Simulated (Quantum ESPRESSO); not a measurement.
# Computed records: SiPO$_{3}$F$_{3}$ (made-up cell, one site empty)

All values are calculated (Quantum ESPRESSO 7.5). Calculation on a made-up crystal cell, not a measurement: periodic Kohn-Sham density functional theory in plane waves with PseudoDojo standard norm-conserving scalar-relativistic pseudopotentials, each functional with its own files (v0.5 for PBE, v0.4.1 for LDA and PBEsol), no spin polarisation, no spin-orbit coupling, atoms not relaxed, stress positive in tension, energies less a fixed whole-eV offset for each atom's element; levels are Kohn-Sham levels at fractions of this cell's reciprocal vectors, counted from the reference band (half the neutral cell's valence electrons, rounded up) at Gamma; error bars cover cutoff and k-mesh only, not smearing or the files; each bar is the largest change over components, and at least 0.002 eV, 0.002 eV per angstrom or 0.02 GPa; added strain carries the atoms with the cell, and shear is the tensor component; no dispersion term; energies are for the whole cell, and the offsets were chosen from early runs and are not element reference energies.

Settings shared by all entries: lattice type quartz; empty site 3; functional pbe; cutoff 1143 eV; fermi dirac smearing 0.025 eV; scf tolerance 1e-07 eV; electrons removed 0; added strain kind zz; k mesh 5 x 5 x 4, shifted by half a step.

```json
{"entry": 1, "formula": "SiPO3F3", "kind": "made-up cell, one site empty", "unstrained_structure": {"cell_angstrom": [[5.1427, 0.0, 0.0], [-2.5713, 4.4537, 0.0], [0.0, 0.0, 5.7063]], "atoms_fractional": [["Si", 0.50642, -0.00126, 0.67403], ["P", -0.01719, 0.48364, 0.33428], ["F", 0.4264, 0.27638, 0.79177], ["O", 0.72886, 0.14763, 0.47474], ["O", 0.84726, 0.57321, 0.11456], ["F", 0.27836, 0.43317, 0.22447], ["O", 0.11429, 0.74199, 0.55411], ["F", 0.56787, 0.85976, 0.89182]]}, "given": {"added_strain": -0.0168, "structure_shown": "before the added strain of -0.0168", "atom_site": [1, 2, 4, 5, 6, 7, 8, 9], "atom_energy_offset [eV]": [-115, -189, -677, -452, -452, -677, -452, -677]}, "results": {"free_energy_less_offsets [eV]": 20.9, "scf_iterations": 12, "smearing_term_minus_ts [eV]": 0.0, "pressure [GPa]": -12.48, "stress_xx [GPa]": 14.53, "stress_yy [GPa]": 14.02, "stress_zz [GPa]": 8.901, "stress_yz [GPa]": 5.925, "stress_xz [GPa]": 2.527, "stress_xy [GPa]": -2.695, "force_site": [1, 2, 4, 5, 6, 7, 8, 9], "force_x [eV/angstrom]": [-8.125, -0.7978, 2.225, 3.602, 3.458, -3.735, 2.56, 0.8137], "force_y [eV/angstrom]": [0.4821, 1.973, -2.984, 3.793, -1.716, 0.05989, -1.036, -0.5722], "force_z [eV/angstrom]": [2.695, -2.836, -1.783, -4.414, 4.659, 2.257, -1.195, 0.6159], "reference_band": 24, "level_k_point": ["Gamma", "(1/2,1/2,1/2)", "(0.15,0,0)", "(0,0.15,0)", "(0,0,0.15)"], "next_band_up [eV]": [3.046, 3.789, 3.263, 3.261, 3.152], "error_bar_energy [eV]": 0.002261, "error_bar_stress [GPa]": 0.02, "error_bar_force [eV/angstrom]": 0.002, "error_bar_next_band_up [eV]": 0.002, "error_bars_from": "tighter rerun of a related cell"}}
{"entry": 2, "formula": "SiPO3F3", "kind": "made-up cell, one site empty", "unstrained_structure": {"cell_angstrom": [[5.1427, 0.0, 0.0], [-2.5713, 4.4537, 0.0], [0.0, 0.0, 5.7063]], "atoms_fractional": [["Si", 0.50642, -0.00126, 0.67403], ["P", -0.01719, 0.48364, 0.33428], ["F", 0.4264, 0.27638, 0.79177], ["O", 0.72886, 0.14763, 0.47474], ["O", 0.84726, 0.57321, 0.11456], ["F", 0.27836, 0.43317, 0.22447], ["O", 0.11429, 0.74199, 0.55411], ["F", 0.56787, 0.85976, 0.89182]]}, "given": {"added_strain": -0.0107, "structure_shown": "before the added strain of -0.0107", "atom_site": [1, 2, 4, 5, 6, 7, 8, 9], "atom_energy_offset [eV]": [-115, -189, -677, -452, -452, -677, -452, -677]}, "results": {"free_energy_less_offsets [eV]": 20.95, "scf_iterations": 13, "smearing_term_minus_ts [eV]": 0.0, "pressure [GPa]": -13.04, "stress_xx [GPa]": 14.78, "stress_yy [GPa]": 14.25, "stress_zz [GPa]": 10.09, "stress_yz [GPa]": 5.584, "stress_xz [GPa]": 2.61, "stress_xy [GPa]": -2.635, "force_site": [1, 2, 4, 5, 6, 7, 8, 9], "force_x [eV/angstrom]": [-7.873, -0.842, 2.24, 3.45, 3.506, -3.728, 2.547, 0.7001], "force_y [eV/angstrom]": [0.5026, 1.994, -2.982, 3.673, -1.733, 0.0651, -1.055, -0.464], "force_z [eV/angstrom]": [2.698, -2.878, -1.8, -4.224, 4.795, 2.271, -1.248, 0.3869], "reference_band": 24, "level_k_point": ["Gamma", "(1/2,1/2,1/2)", "(0.15,0,0)", "(0,0.15,0)", "(0,0,0.15)"], "next_band_up [eV]": [2.99, 3.725, 3.206, 3.203, 3.094], "error_bar_energy [eV]": 0.002261, "error_bar_stress [GPa]": 0.02, "error_bar_force [eV/angstrom]": 0.002, "error_bar_next_band_up [eV]": 0.002, "error_bars_from": "tighter rerun of a related cell"}}
{"entry": 3, "formula": "SiPO3F3", "kind": "made-up cell, one site empty", "unstrained_structure": {"cell_angstrom": [[5.1427, 0.0, 0.0], [-2.5713, 4.4537, 0.0], [0.0, 0.0, 5.7063]], "atoms_fractional": [["Si", 0.50642, -0.00126, 0.67403], ["P", -0.01719, 0.48364, 0.33428], ["F", 0.4264, 0.27638, 0.79177], ["O", 0.72886, 0.14763, 0.47474], ["O", 0.84726, 0.57321, 0.11456], ["F", 0.27836, 0.43317, 0.22447], ["O", 0.11429, 0.74199, 0.55411], ["F", 0.56787, 0.85976, 0.89182]]}, "given": {"added_strain": -0.0065, "structure_shown": "before the added strain of -0.0065", "atom_site": [1, 2, 4, 5, 6, 7, 8, 9], "atom_energy_offset [eV]": [-115, -189, -677, -452, -452, -677, -452, -677]}, "results": {"free_energy_less_offsets [eV]": 20.98, "scf_iterations": 13, "smearing_term_minus_ts [eV]": 0.0, "pressure [GPa]": -13.41, "stress_xx [GPa]": 14.95, "stress_yy [GPa]": 14.4, "stress_zz [GPa]": 10.89, "stress_yz [GPa]": 5.353, "stress_xz [GPa]": 2.661, "stress_xy [GPa]": -2.592, "force_site": [1, 2, 4, 5, 6, 7, 8, 9], "force_x [eV/angstrom]": [-7.705, -0.8701, 2.25, 3.348, 3.537, -3.724, 2.539, 0.6249], "force_y [eV/angstrom]": [0.5185, 2.005, -2.981, 3.591, -1.743, 0.06858, -1.066, -0.3926], "force_z [eV/angstrom]": [2.696, -2.905, -1.811, -4.095, 4.884, 2.28, -1.282, 0.234], "reference_band": 24, "level_k_point": ["Gamma", "(1/2,1/2,1/2)", "(0.15,0,0)", "(0,0.15,0)", "(0,0,0.15)"], "next_band_up [eV]": [2.95, 3.68, 3.165, 3.163, 3.054], "error_bar_energy [eV]": 0.002261, "error_bar_stress [GPa]": 0.02, "error_bar_force [eV/angstrom]": 0.002, "error_bar_next_band_up [eV]": 0.002, "error_bars_from": "tighter rerun of a related cell"}}
{"entry": 4, "formula": "SiPO3F3", "kind": "made-up cell, one site empty", "unstrained_structure": {"cell_angstrom": [[5.1427, 0.0, 0.0], [-2.5713, 4.4537, 0.0], [0.0, 0.0, 5.7063]], "atoms_fractional": [["Si", 0.50642, -0.00126, 0.67403], ["P", -0.01719, 0.48364, 0.33428], ["F", 0.4264, 0.27638, 0.79177], ["O", 0.72886, 0.14763, 0.47474], ["O", 0.84726, 0.57321, 0.11456], ["F", 0.27836, 0.43317, 0.22447], ["O", 0.11429, 0.74199, 0.55411], ["F", 0.56787, 0.85976, 0.89182]]}, "given": {"added_strain": 0.0008, "structure_shown": "before the added strain of 0.0008", "atom_site": [1, 2, 4, 5, 6, 7, 8, 9], "atom_energy_offset [eV]": [-115, -189, -677, -452, -452, -677, -452, -677]}, "results": {"free_energy_less_offsets [eV]": 21.05, "scf_iterations": 13, "smearing_term_minus_ts [eV]": 0.0, "pressure [GPa]": -14.04, "stress_xx [GPa]": 15.22, "stress_yy [GPa]": 14.64, "stress_zz [GPa]": 12.24, "stress_yz [GPa]": 4.967, "stress_xz [GPa]": 2.744, "stress_xy [GPa]": -2.521, "force_site": [1, 2, 4, 5, 6, 7, 8, 9], "force_x [eV/angstrom]": [-7.423, -0.9158, 2.267, 3.176, 3.587, -3.717, 2.526, 0.4989], "force_y [eV/angstrom]": [0.5443, 2.023, -2.98, 3.455, -1.761, 0.07462, -1.084, -0.2728], "force_z [eV/angstrom]": [2.694, -2.952, -1.832, -3.878, 5.037, 2.296, -1.34, -0.02559], "reference_band": 24, "level_k_point": ["Gamma", "(1/2,1/2,1/2)", "(0.15,0,0)", "(0,0.15,0)", "(0,0,0.15)"], "next_band_up [eV]": [2.88, 3.6, 3.093, 3.09, 2.982], "error_bar_energy [eV]": 0.002261, "error_bar_stress [GPa]": 0.02, "error_bar_force [eV/angstrom]": 0.002, "error_bar_next_band_up [eV]": 0.002, "error_bars_from": "tighter rerun of a related cell"}}
{"entry": 5, "formula": "SiPO3F3", "kind": "made-up cell, one site empty", "unstrained_structure": {"cell_angstrom": [[5.1427, 0.0, 0.0], [-2.5713, 4.4537, 0.0], [0.0, 0.0, 5.7063]], "atoms_fractional": [["Si", 0.50642, -0.00126, 0.67403], ["P", -0.01719, 0.48364, 0.33428], ["F", 0.4264, 0.27638, 0.79177], ["O", 0.72886, 0.14763, 0.47474], ["O", 0.84726, 0.57321, 0.11456], ["F", 0.27836, 0.43317, 0.22447], ["O", 0.11429, 0.74199, 0.55411], ["F", 0.56787, 0.85976, 0.89182]]}, "given": {"added_strain": 0.0039, "structure_shown": "before the added strain of 0.0039", "atom_site": [1, 2, 4, 5, 6, 7, 8, 9], "atom_energy_offset [eV]": [-115, -189, -677, -452, -452, -677, -452, -677]}, "results": {"free_energy_less_offsets [eV]": 21.09, "scf_iterations": 13, "smearing_term_minus_ts [eV]": 0.0, "pressure [GPa]": -14.29, "stress_xx [GPa]": 15.33, "stress_yy [GPa]": 14.74, "stress_zz [GPa]": 12.8, "stress_yz [GPa]": 4.81, "stress_xz [GPa]": 2.776, "stress_xy [GPa]": -2.49, "force_site": [1, 2, 4, 5, 6, 7, 8, 9], "force_x [eV/angstrom]": [-7.308, -0.9337, 2.274, 3.106, 3.607, -3.714, 2.52, 0.4483], "force_y [eV/angstrom]": [0.5557, 2.029, -2.979, 3.4, -1.767, 0.07717, -1.09, -0.2247], "force_z [eV/angstrom]": [2.692, -2.97, -1.841, -3.788, 5.099, 2.303, -1.363, -0.1311], "reference_band": 24, "level_k_point": ["Gamma", "(1/2,1/2,1/2)", "(0.15,0,0)", "(0,0.15,0)", "(0,0,0.15)"], "next_band_up [eV]": [2.849, 3.565, 3.061, 3.059, 2.951], "error_bar_energy [eV]": 0.002261, "error_bar_stress [GPa]": 0.02, "error_bar_force [eV/angstrom]": 0.002, "error_bar_next_band_up [eV]": 0.002, "error_bars_from": "tighter rerun of a related cell"}}
{"entry": 6, "formula": "SiPO3F3", "kind": "made-up cell, one site empty", "unstrained_structure": {"cell_angstrom": [[5.1427, 0.0, 0.0], [-2.5713, 4.4537, 0.0], [0.0, 0.0, 5.7063]], "atoms_fractional": [["Si", 0.50642, -0.00126, 0.67403], ["P", -0.01719, 0.48364, 0.33428], ["F", 0.4264, 0.27638, 0.79177], ["O", 0.72886, 0.14763, 0.47474], ["O", 0.84726, 0.57321, 0.11456], ["F", 0.27836, 0.43317, 0.22447], ["O", 0.11429, 0.74199, 0.55411], ["F", 0.56787, 0.85976, 0.89182]]}, "given": {"added_strain": 0.0208, "structure_shown": "before the added strain of 0.0208", "atom_site": [1, 2, 4, 5, 6, 7, 8, 9], "atom_energy_offset [eV]": [-115, -189, -677, -452, -452, -677, -452, -677]}, "results": {"free_energy_less_offsets [eV]": 21.28, "scf_iterations": 13, "smearing_term_minus_ts [eV]": 0.0, "pressure [GPa]": -15.58, "stress_xx [GPa]": 15.85, "stress_yy [GPa]": 15.19, "stress_zz [GPa]": 15.7, "stress_yz [GPa]": 3.99, "stress_xz [GPa]": 2.918, "stress_xy [GPa]": -2.325, "force_site": [1, 2, 4, 5, 6, 7, 8, 9], "force_x [eV/angstrom]": [-6.713, -1.016, 2.312, 2.738, 3.697, -3.697, 2.492, 0.1871], "force_y [eV/angstrom]": [0.6165, 2.048, -2.976, 3.109, -1.797, 0.09072, -1.114, 0.0237], "force_z [eV/angstrom]": [2.674, -3.064, -1.89, -3.314, 5.415, 2.339, -1.474, -0.6875], "reference_band": 24, "level_k_point": ["Gamma", "(1/2,1/2,1/2)", "(0.15,0,0)", "(0,0.15,0)", "(0,0,0.15)"], "next_band_up [eV]": [2.677, 3.371, 2.885, 2.883, 2.776], "error_bar_energy [eV]": 0.002261, "error_bar_stress [GPa]": 0.02, "error_bar_force [eV/angstrom]": 0.002, "error_bar_next_band_up [eV]": 0.002, "error_bars_from": "tighter rerun of a related cell"}}
```
